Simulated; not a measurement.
AcSe, relaxed from a CuPt-type start to space group Fm-3m (read at 0.02 Å)

Level of theory: DFT, PBEsol, scalar-relativistic, no spin polarisation; plane waves to 600 eV with PAW datasets, 8×8×8 k-mesh, Gaussian smearing of 0.05 eV. The datasets are the program's generated set soft_2.

```
Ac Se
1.0
     2.20078    1.27062    3.60624
    -2.20078    1.27062    3.60624
     0.00000   -2.54124    3.60624
Ac Se
1 1
Direct
  0.50000 0.50000 0.50000
  0.00000 0.00000 0.00000
```

The cell came from substitution into a structure type; whether the compound takes it is for experiment to say.

The cell above was scaled in volume, and shape and atoms were relaxed at each volume within its symmetry. Energies are counted from the cell above.

The cell is relaxed to zero pressure at this level.

| V (Å³/atom) | ΔE (meV/atom) | P from the stress (GPa) |
| --- | --- | --- |
| 29.043 | 11.40 | 3.16 |
| 29.648 | 2.75 | 1.47 |
| 30.253 | 0.00 | -0.02 |
| 30.858 | 2.70 | -1.38 |
| 31.463 | 10.29 | -2.61 |

Question: Do the energies and the pressures agree? Compare −ΔE/ΔV between neighbouring points (1 meV/Å³ = 0.1602 GPa) with the mean of their pressures.

Answer: 
```csv
interval (Å³/atom),−ΔE/ΔV (GPa),mean P (GPa)
29.04 to 29.65,2.3,2.3
29.65 to 30.25,0.7,0.7
30.25 to 30.86,-0.7,-0.7
30.86 to 31.46,-2.0,-2.0
```
They differ by 0.03 GPa at most.

Question: What do the two routes give for V0, B0 and B0′?

Answer: A third-order Birch–Murnaghan fit of the energies: V0 = 30.25 Å³/atom, B0 = 72 GPa, B0′ = 3.6. A polynomial of P in ln V, with B = −dP/d ln V at P = 0: V0 = 30.24 Å³/atom, B0 = 71 GPa, B0′ = 4.2. B0′ isn't converged to its last digit.

B0·V0 = 71.6 GPa × 30.25 Å³ = 13.51 eV/atom sets the scale: near the minimum ΔE ≈ ½ B0 V0 x², with x = V/V0 − 1, and a pressure of 0.7 GPa squeezes the volume by about 1 %. At the ends of the curve: x = −4.0 % predicts 10.7 meV/atom and the run gives 11.4; x = +4.0 % predicts 10.9 meV/atom and the run gives 10.3. Compression costs more and expansion less than the parabola says, since the crystal stiffens as it shrinks; B0′ measures that.

Scalar-relativistic only: spin–orbit splittings of the heavy atoms' levels are missing. The cell is a metal with an odd number of electrons, and spin polarisation wasn't tried.

Wall time of the runs with 2 atoms in the input, where recorded: PBEsol fixed-volume relaxation (4 runs), 13 to 14 s each; PBEsol single point, 21 s. They ran on 4 threads (processor not recorded). Each time covers all that its run computed. The program was a development build.
